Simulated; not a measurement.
An input for a plane-wave PAW code:

```yaml
crystal:
  lattice:
    - [0.0, 3.8047243325, 3.8047243325]
    - [3.8047243325, 0.0, 3.8047243325]
    - [3.8047243325, 3.8047243325, 0.0]
  atoms:
    - { symbol: Ac, position: [0.75, 0.75, 0.75] }
    - { symbol: Ac, position: [0.5, 0.5, 0.5] }
    - { symbol: Au, position: [0.0, 0.0, 0.0] }
    - { symbol: Au, position: [0.25, 0.25, 0.25] }
basis:
  ecutwfc: 600
  ecutrho_ratio: 5
kpoints:
  mp_grid: { grid: [8, 8, 8] }
hamiltonian:
  xc: pbesol
scf:
  occupations: { method: gaussian, width: 0.05 }
output:
  forces: true
  stress: true
  eigenvalues: true
```

The start was a prototype's sites filled with these elements, not a measured cell.

Task: What will the run give?

Result: Pressure -5.8 GPa, gap on the mesh zero (metallic) (PBEsol, scalar-relativistic).

Output, machine lines left out:

```
Pseudopotentials: kind: paw
Pseudopotential: Ac, paw, valence charge 21, recommended cutoff 590 eV (normal), Ac.paw
Pseudopotential: Au, paw, valence charge 19, recommended cutoff 420 eV (normal), Au.paw
Crystal: 4 atoms, lattice volume = 110.154 Å³
Basis set: ecut = 600 eV, 3695 PW (Γ), exchange–correlation on 100×100×100 points (8 copies of the dense FFT grid, shifted against one another)
Bands: 48, of which v1, the nominal top of the filled ones, is band 40 counted from 1 (39 counted from 0)
Symmetry: 48 space group operations
Space group: Fd-3m (ITA 227), of the structure as read, at distance tolerance 4.8e-5 Å
k-points: 29 of 512
Initial density: superposition of atomic densities (chi_scale 0.1, normalization cell, long waves kept (reshape's long-wave potential 0.00 eV rms))
Initial wavefunctions: pseudopotential atomic-orbital guess
Functional: x = pbesol(κ = 0.804, μ = 0.12346), c = pbesol(β = 0.046)
```

```
SCF iter   1: F=—  HF=-57794.171326 eV  |F-HF|=—  |Δ(HF+E_count)|=         —  Δρ=5.81e-1  dr2=1.04e3
SCF iter   2: F=—  HF=-57744.692391 eV  |F-HF|=—  |Δ(HF+E_count)|=    4.95e1  Δρ=1.93e-1  dr2=5.25e1
SCF iter   3: F=—  HF=-57736.661876 eV  |F-HF|=—  |Δ(HF+E_count)|=    8.03e0  Δρ=9.81e-2  dr2=1.84e1
SCF iter   4: F=—  HF=-57733.413925 eV  |F-HF|=—  |Δ(HF+E_count)|=    3.25e0  Δρ=3.33e-2  dr2=3.55e0
SCF iter   5: F=—  HF=-57732.697852 eV  |F-HF|=—  |Δ(HF+E_count)|=   7.16e-1  Δρ=1.71e-2  dr2=9.21e-1
SCF iter   6: F=—  HF=-57732.525973 eV  |F-HF|=—  |Δ(HF+E_count)|=   1.72e-1  Δρ=7.30e-3  dr2=1.86e-1
SCF iter   7: F=—  HF=-57732.485397 eV  |F-HF|=—  |Δ(HF+E_count)|=   4.06e-2  Δρ=1.32e-3  dr2=6.74e-3
SCF iter   8: F=—  HF=-57732.484537 eV  |F-HF|=—  |Δ(HF+E_count)|=   8.59e-4  Δρ=9.08e-4  dr2=3.01e-3
SCF iter   9: F=—  HF=-57732.483826 eV  |F-HF|=—  |Δ(HF+E_count)|=   7.11e-4  Δρ=2.97e-4  dr2=3.31e-4
SCF iter  10: F=—  HF=-57732.483742 eV  |F-HF|=—  |Δ(HF+E_count)|=   8.37e-5  Δρ=5.86e-5  dr2=9.02e-6
SCF iter  11: F=—  HF=-57732.483874 eV  |F-HF|=—  |Δ(HF+E_count)|=   1.32e-4  Δρ=9.29e-6  dr2=8.55e-8
SCF iter  12: F=-57732.483874 eV  HF=-57732.483874 eV  |F-HF|=3.33e-9  |Δ(HF+E_count)|=   3.98e-8  Δρ=1.99e-6  dr2=3.94e-9
```

```
SCF 1 converged in 12 iterations: F = -57732.483874 eV  dr2 = 3.94e-9
SCF converged after 12 iterations
Free energy (F): -57732.483874 eV
E sigma→0 (E₀):  -57732.483630 eV
Entropy (-TS):   -0.000489 eV (-0.122 meV/atom)
Fermi energy:    16.896418 eV
--- Forces (eV/Å), atoms counted from 1 ---
  atom   1  Ac     0.00000000     0.00000000     0.00000000
  atom   2  Ac     0.00000000     0.00000000     0.00000000
  atom   3  Au     0.00000000     0.00000000     0.00000000
  atom   4  Au     0.00000000     0.00000000     0.00000000
--- Stress (GPa, compression-positive) ---
       -5.795148       0.000000       0.000000
        0.000000      -5.795148       0.000000
        0.000000       0.000000      -5.795148
  P = ⅓ Tr σ = -5.7951 GPa (-57.951 kbar)
```

Total energies depend on the potentials used, so only differences within one code and one set of settings carry meaning.

Scalar-relativistic only: spin–orbit splittings of the heavy atoms' levels are missing.

Run times: of two timed runs behind this (PBEsol single point; inputs of 4 atoms), the shorter took 5.9 s of wall time and the longer 17 s, on 4 threads (processor not recorded). The program was a development build.
